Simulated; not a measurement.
Free-standing sheets of VSb2Te4, MnBi2Te4-type layer and Y2NO2, M2XT2 MXene (hcp sites)-type layer are relaxed with plane-wave PAW r²SCAN+D4. Aligned at the vacuum level, what band offsets and what type of junction result?

VSb2Te4: VBM -4.23, CBM -3.91 eV; Y2NO2: VBM -6.55, CBM -4.74 eV. Valence offset 2.33 eV (VSb2Te4 higher), conduction offset 0.83 eV (Y2NO2 lower): type III (broken gap).

Mismatch of the primitive lattice constants: 4.224 against 3.479 Å, 21.4 %.

Natural alignment of Kohn–Sham levels: no interface dipole, strain or quasiparticle shift.

Spin orders computed, not proven ground states: VSb2Te4, MnBi2Te4-type layer ferromagnetic; Y2NO2, M2XT2 MXene (hcp sites)-type layer ferromagnetic. All cells were relaxed under the symmetry of their starts (and spin orders); stability against distortions was not tested throughout. Spin–orbit coupling is left out wherever it is not named. Constructed layers (a layer type filled with these elements): VSb2Te4, MnBi2Te4-type layer; Y2NO2, M2XT2 MXene (hcp sites)-type layer.

Potentials: the later of the program's two PAW sets.
